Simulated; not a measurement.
Input file for the program:

Input:
```yaml
crystal:
  lattice:
    - [-2.2065132823, 3.1043990468, 6.6165915273]
    - [2.2065132823, -3.1043990468, 6.6165915273]
    - [2.2065132823, 3.1043990468, -6.6165915273]
  atoms:
    - { symbol: In, position: [0.0, 0.0, 0.0] }
    - { symbol: In, position: [0.659142245, 0.659142245, 0.0] }
    - { symbol: In, position: [0.340857755, 0.340857755, 0.0] }
    - { symbol: Sb, position: [0.5, 0.0, 0.5] }
    - { symbol: Te, position: [0.171857063, 0.671857063, 0.5] }
    - { symbol: Te, position: [0.828142937, 0.328142937, 0.5] }
kpoints:
  mp_grid: { grid: [11, 11, 11] }
basis: { xc_grid: 2 }
hamiltonian:
  xc: pbe
  pseudopotentials: { kind: paw }
scf:
  occupations: { method: gaussian, width: 0.05 }
relax:
  f_tol: 0.01
  max_steps: 60
  cell: { stress_tol: 0.008 }
output: { eigenvalues: true }
```

Output (shortened):

```
basis.fft_grid_basis auto: the FFT boxes are laid along the combinations [[1, 0, 1], [0, 1, 1], [0, 0, 1]] of the cell's own vectors, 6.209, 4.413 and 7.634 Å …
Pseudopotential: In, paw, valence charge 13
Pseudopotential: Sb, paw, valence charge 15
Pseudopotential: Te, paw, valence charge 16
Functional definition: PBE
Crystal: 6 atoms, lattice volume = 181.292 Å³
Basis set: ecut = 420 eV, 3599 PW (Γ), FFT grids on a1+a3, a2+a3, a3, exchange–correlation on 90×60×108 points (8 copies of the dense FFT grid, shifted against one another)
Bands: 52, of which v1, the nominal top of the filled ones, is band 43 counted from 1 (42 counted from 0)
Symmetry: 8 space group operations
Space group: Immm (ITA 71), of the structure as read, at distance tolerance 5.7e-5 Å
k-points: 216 of 1331
SCF iter   1: F=—  HF=-37239.232715 eV  |F-HF|=—  |Δ(HF+E_count)|=         —  Δρ=1.18e-3  dr2=6.48e-3  ethr=1.77e-3  ⟨swp⟩=7.4  Hψ=44298  notcnv=0  defer=162
preconditioner: auto → Kerker (q_TF=auto, 2.409 Å⁻¹)
SCF iter   2: F=—  HF=-37239.226732 eV  |F-HF|=—  |Δ(HF+E_count)|=   5.98e-3  Δρ=8.15e-4  dr2=2.87e-3  ethr=7.54e-6  ⟨swp⟩=2.0  Hψ=20057  notcnv=0  defer=374
SCF iter   3: F=—  HF=-37239.226529 eV  |F-HF|=—  |Δ(HF+E_count)|=   2.03e-4  Δρ=4.43e-4  dr2=3.75e-4  ethr=3.33e-6  ⟨swp⟩=2.0  Hψ=16658  notcnv=0  defer=374
SCF iter   4: F=—  HF=-37239.226475 eV  |F-HF|=—  |Δ(HF+E_count)|=   5.48e-5  Δρ=2.61e-4  dr2=8.60e-5  ethr=4.36e-7  ⟨swp⟩=2.1  Hψ=13144  notcnv=0  defer=374
SCF iter   5: F=—  HF=-37239.226427 eV  |F-HF|=—  |Δ(HF+E_count)|=   4.80e-5  Δρ=5.83e-5  dr2=7.46e-6  ethr=1.00e-7  ⟨swp⟩=2.0  Hψ=17694  notcnv=0  defer=374
SCF iter   6: F=—  HF=-37239.226428 eV  |F-HF|=—  |Δ(HF+E_count)|=   1.71e-6  Δρ=4.09e-5  dr2=2.20e-6  ethr=8.67e-9  ⟨swp⟩=2.0  Hψ=13148  notcnv=0  defer=374
SCF iter   7: F=—  HF=-37239.226428 eV  |F-HF|=—  |Δ(HF+E_count)|=   4.92e-7  Δρ=1.44e-5  dr2=2.82e-7  ethr=2.56e-9  ⟨swp⟩=2.0  Hψ=16081  notcnv=0  defer=374
SCF iter   8: F=-37239.226428 eV  HF=-37239.226428 eV  |F-HF|=3.13e-10  |Δ(HF+E_count)|=   7.32e-8  Δρ=1.44e-6  dr2=5.34e-9  ethr=1.16e-10  ⟨swp⟩=11.3  Hψ=52250  notcnv=0
SCF 1 converged in 8 iterations: F = -37239.226428 eV  dr2 = 5.34e-9
relax step   1: F+E_penalty+E_count = -37239.22642768 eV  Δ(F+E_penalty+E_count) = +0.000e0 eV  max|allowed force component| = 1.764e-2 eV/Å  Δτ_max = 0.0000 Å  P = -0.028 GPa  Ω = 181.292 Å³  (8 SCF iters, dr2 threshold 1.00e-7 eV, accepted)
Crystal: 6 atoms, lattice volume = 181.125 Å³
Basis set: ecut = 420 eV, 3595 PW (Γ), FFT grids on a1+a3, a2+a3, a3, exchange–correlation on 90×60×108 points (8 copies of the dense FFT grid, shifted against one another)
iter 1 solved again at ethr=2.79e-8 eV; its pass at ethr=3.10e-3 eV (dr2=2.40e-5 eV) is discarded
SCF iter   1: F=—  HF=-37239.226591 eV  |F-HF|=—  |Δ(HF+E_count)|=         —  Δρ=1.20e-4  dr2=2.19e-5  ethr=2.79e-8  ⟨swp⟩=3.0  Hψ=52165  notcnv=0
preconditioner: auto → Kerker (q_TF=auto, 2.410 Å⁻¹)
SCF iter   2: F=—  HF=-37239.226589 eV  |F-HF|=—  |Δ(HF+E_count)|=   2.03e-6  Δρ=6.86e-5  dr2=7.04e-6  ethr=2.54e-8  ⟨swp⟩=2.0  Hψ=13505  notcnv=0
SCF iter   3: F=—  HF=-37239.226558 eV  |F-HF|=—  |Δ(HF+E_count)|=   3.17e-5  Δρ=1.48e-5  dr2=6.24e-7  ethr=8.19e-9  ⟨swp⟩=2.5  Hψ=17979  notcnv=0
SCF iter   4: F=—  HF=-37239.226558 eV  |F-HF|=—  |Δ(HF+E_count)|=   2.28e-9  Δρ=4.16e-6  dr2=9.99e-8  ethr=7.25e-10  ⟨swp⟩=2.5  Hψ=19998  notcnv=0
SCF iter   5: F=-37239.226558 eV  HF=-37239.226558 eV  |F-HF|=7.28e-11  |Δ(HF+E_count)|=   7.46e-9  Δρ=1.27e-6  dr2=6.15e-9  ethr=2.26e-11  ⟨swp⟩=6.6  Hψ=45671  notcnv=0
SCF 2 converged in 5 iterations: F = -37239.226558 eV  dr2 = 6.15e-9
relax step   2: F+E_penalty+E_count = -37239.22655753 eV  Δ(F+E_penalty+E_count) = -1.299e-4 eV  max|allowed force component| = 3.972e-3 eV/Å  Δτ_max = 0.0056 Å  P = +0.016 GPa  Ω = 181.125 Å³  energy of the carried Pulay correction = +3.667e-5 eV  (5 SCF …
Crystal: 6 atoms, lattice volume = 181.185 Å³
iter 1 solved again at ethr=3.01e-9 eV; its pass at ethr=3.10e-3 eV (dr2=2.59e-6 eV) is discarded
SCF iter   1: F=—  HF=-37239.226558 eV  |F-HF|=—  |Δ(HF+E_count)|=         —  Δρ=3.42e-5  dr2=2.17e-6  ethr=3.01e-9  ⟨swp⟩=3.0  Hψ=52178  notcnv=0
preconditioner: auto → Kerker (q_TF=auto, 2.410 Å⁻¹)
SCF iter   2: F=—  HF=-37239.226555 eV  |F-HF|=—  |Δ(HF+E_count)|=   2.89e-6  Δρ=1.76e-5  dr2=6.08e-7  ethr=2.53e-9  ⟨swp⟩=2.5  Hψ=20761  notcnv=0
SCF iter   3: F=—  HF=-37239.226555 eV  |F-HF|=—  |Δ(HF+E_count)|=   7.36e-8  Δρ=3.53e-6  dr2=3.16e-8  ethr=7.07e-10  ⟨swp⟩=2.4  Hψ=18253  notcnv=0
SCF iter   4: F=—  HF=-37239.226555 eV  |F-HF|=—  |Δ(HF+E_count)|=   3.06e-9  Δρ=8.59e-7  dr2=2.27e-9  ethr=3.67e-11  ⟨swp⟩=2.1  Hψ=13949  notcnv=0
SCF iter   5: F=-37239.226555 eV  HF=-37239.226555 eV  |F-HF|=1.46e-11  |Δ(HF+E_count)|=  3.93e-10  Δρ=2.91e-7  dr2=3.34e-10  ethr=1.98e-12  ⟨swp⟩=5.3  Hψ=39306  notcnv=0
SCF 3 converged in 5 iterations: F = -37239.226555 eV  dr2 = 3.34e-10
relax step   3: F+E_penalty+E_count = -37239.22655469 eV  Δ(F+E_penalty+E_count) = +2.844e-6 eV  max|allowed force component| = 1.904e-4 eV/Å  Δτ_max = 0.0011 Å  P = +0.000 GPa  Ω = 181.185 Å³  energy of the carried Pulay correction = +2.346e-5 eV  (5 SCF …
Crystal: 6 atoms, lattice volume = 181.185 Å³
iter 1 solved again at ethr=3.58e-7 eV; its pass at ethr=3.10e-3 eV (dr2=3.08e-4 eV) is discarded
SCF iter   1: F=—  HF=-37239.226564 eV  |F-HF|=—  |Δ(HF+E_count)|=         —  Δρ=1.74e-6  dr2=2.25e-9  ethr=3.58e-7  ⟨swp⟩=3.0  Hψ=75062  notcnv=0
preconditioner: auto → Kerker (q_TF=auto, 2.410 Å⁻¹)
SCF iter   2: F=—  HF=-37239.226530 eV  |F-HF|=—  |Δ(HF+E_count)|=   3.41e-5  Δρ=1.28e-6  dr2=1.29e-9  ethr=2.62e-12  ⟨swp⟩=4.0  Hψ=36897  notcnv=0
SCF iter   3: F=—  HF=-37239.226530 eV  |F-HF|=—  |Δ(HF+E_count)|=  5.68e-10  Δρ=8.68e-7  dr2=6.27e-10  ethr=1.50e-12  ⟨swp⟩=2.0  Hψ=16200  notcnv=0
SCF iter   4: F=—  HF=-37239.226530 eV  |F-HF|=—  |Δ(HF+E_count)|=  2.11e-10  Δρ=3.02e-7  dr2=1.34e-10  ethr=1.00e-12  ⟨swp⟩=2.0  Hψ=18369  notcnv=0
SCF iter   5: F=—  HF=-37239.226530 eV  |F-HF|=—  |Δ(HF+E_count)|=  5.09e-11  Δρ=1.23e-7  dr2=2.54e-11  ethr=1.00e-12  ⟨swp⟩=1.0  Hψ=11232  notcnv=0
SCF iter   6: F=—  HF=-37239.226530 eV  |F-HF|=—  |Δ(HF+E_count)|=  7.28e-12  Δρ=6.12e-8  dr2=3.41e-12  ethr=1.00e-12  ⟨swp⟩=1.0  Hψ=11232  notcnv=0
SCF iter   7: F=-37239.226530 eV  HF=-37239.226530 eV  |F-HF|=0.00e0  |Δ(HF+E_count)|=  7.28e-12  Δρ=1.66e-8  dr2=3.36e-13  ethr=1.00e-12  ⟨swp⟩=6.3  Hψ=42913  notcnv=0
SCF 4 converged in 7 iterations: F = -37239.226530 eV  dr2 = 3.36e-13
relax step   4: F+E_penalty+E_count = -37239.22653015 eV  Δ(F+E_penalty+E_count) = +2.455e-5 eV  max|allowed force component| = 1.919e-4 eV/Å  Δτ_max = 0.0000 Å  P = +0.000 GPa  Ω = 181.185 Å³  stress off target by 1.16e-3 GPa  SCF on the basis re-selected at …
basis re-selected at this cell: Δ(F+E_penalty+E_count) = +2.455e-5 eV, ΔP = +0.000 GPa vs the last step
the relaxation is at rest under the 8 symmetry operations that the run kept from its start: a minimum is not shown …
SCF converged after 7 iterations
Stability not checked: this state was not tested for a lower state beside it, because too few of the mixer's solves of this state at the end of the SCF gave a …
Free energy (F): -37239.226530 eV
Harris-Foulkes:  -37239.226530 eV  (|F-HF|=0.00e0)
Internal energy: -37239.224505 eV  (E = F + TS)
E sigma→0 (E₀):  -37239.225518 eV
Entropy (-TS):   -0.002025 eV (-0.337 meV/atom)
Fermi energy:    9.089759 eV
--- Per-component energies (eV) ---
  E_band       = -797.813011
  E_kinetic    = 1291.407351
  E_local      = -7524.921734  (includes V_loc(G=0)·N_el)
  E_nonlocal   = 842.605591
  E_hartree    = 3677.000741
  E_xc         = -1032.591195
  E_vxc        = -601.629954  (∫ρ·V_xc dr)
  E_paw        = -26361.483320  (= ΣΔE_a)
  E_vpaw       = -2159.275464  (= ΣTr[D̂ρ^β])
  E_aug_tail   = -0.000280  (compensation charges beyond the density's cutoff)
  E_ewald      = -8131.241661
  E_smearing   = -0.002025  (= −TS)
  E_closure    = 0.000000  (closes the sum)
  Σ components = -37239.226530   (vs F -37239.226530, Δ=0.00e0)
  [band-id]    e_kinetic+e_local+e_nonlocal+2·e_hartree+e_vxc+e_vpaw+e_augmentation_tail = -797.813007   (vs E_band -797.813011, Δ=4.37e-6)
--- Forces (eV/Å), atoms counted from 1 ---
  atom   1  In     0.00000000     0.00000000     0.00000000
  atom   2  In     0.00000000     0.00000000    -0.00019187
  atom   3  In     0.00000000     0.00000000     0.00019187
  atom   4  Sb     0.00000000     0.00000000     0.00000000
  atom   5  Te     0.00000000     0.00000000     0.00011152
  atom   6  Te     0.00000000     0.00000000    -0.00011152
  max |Σ_I F_I| component: 0.0 eV/Å
--- Stress (GPa, compression-positive) ---
       -0.000471       0.000000       0.000000
        0.000000       0.001158       0.000000
        0.000000       0.000000       0.000357
  P = ⅓ Tr σ = 0.0003 GPa (0.003 kbar)
--- Band table (eV; the first three rows and the last of 216) ---
  k-point 0: bands = ["-27.6483", "-27.6481", "-27.6441", "-27.6432", "-27.6431", "-27.6427", "-27.6425", "-27.6423", "-27.6402", "-27.6402", "-19.5276", "-19.5244", "-19.5182", "-19.5144", "-19.5143", "-5.5705", "-5.5306", "-5.4818", "-5.4671", "-5.4517", …
  k-point 1: bands = ["-27.6483", "-27.6481", "-27.6441", "-27.6434", "-27.6431", "-27.6426", "-27.6425", "-27.6423", "-27.6402", "-27.6401", "-19.5275", "-19.5245", "-19.5182", "-19.5144", "-19.5141", "-5.5677", "-5.5320", "-5.4838", "-5.4695", "-5.4512", …
  k-point 2: bands = ["-27.6481", "-27.6480", "-27.6441", "-27.6435", "-27.6430", "-27.6426", "-27.6426", "-27.6424", "-27.6400", "-27.6399", "-19.5272", "-19.5246", "-19.5181", "-19.5146", "-19.5135", "-5.5601", "-5.5361", "-5.4886", "-5.4758", "-5.4520", …
  k-point 215: bands = ["-27.6483", "-27.6480", "-27.6441", "-27.6434", "-27.6431", "-27.6427", "-27.6424", "-27.6423", "-27.6404", "-27.6399", "-19.5275", "-19.5245", "-19.5182", "-19.5144", "-19.5141", "-5.6015", "-5.5040", "-5.4960", "-5.4658", "-5.4588", …
--- Relaxed structure (3 steps of the walk, 3 accepted, 1 SCFs on fresh bases) ---
  F+E_penalty+E_count = -37239.22653015 eV   max|allowed force component| = 1.919e-4 eV/Å   (the final SCF, on the basis selected at the relaxed cell)
  cell:  # Å, volume = 181.1849 Å³
    - [-2.2066541874168095, 3.103447155209344, 6.614292260104199]
    - [2.2066541874168095, -3.103447155209344, 6.614292260104199]
    - [2.2066541874168095, 3.103447155209344, -6.614292260104199]
  atoms:
    - { symbol: In, position: [0.0, 0.0, 0.0] }
    - { symbol: In, position: [0.6592479880968356, 0.6592479880968356, 0.0] }
    - { symbol: In, position: [0.3407520119031645, 0.3407520119031645, 0.0] }
    - { symbol: Sb, position: [0.5, 0.0, 0.5] }
    - { symbol: Te, position: [0.1721929167213198, 0.6721929167213199, 0.49999999999999994] }
    - { symbol: Te, position: [0.8278070832786802, 0.3278070832786803, 0.5] }
```

Cost: about 8 core-minutes (a rough figure) on shared cores.

The workflow started from a Materials Project entry (that database holds measured and hypothetical structures alike); the Crystallography Open Database copy checked does not list it. Whether it is the stable phase at ambient conditions was not checked. The cell was relaxed with PBE under the symmetry of its start; whether a distortion lowers the energy is not shown. Scalar-relativistic: spin–orbit coupling is off unless named, which matters more the heavier the elements.

Potentials: the later of the program's two PAW sets.

The program is a plane-wave DFT code.
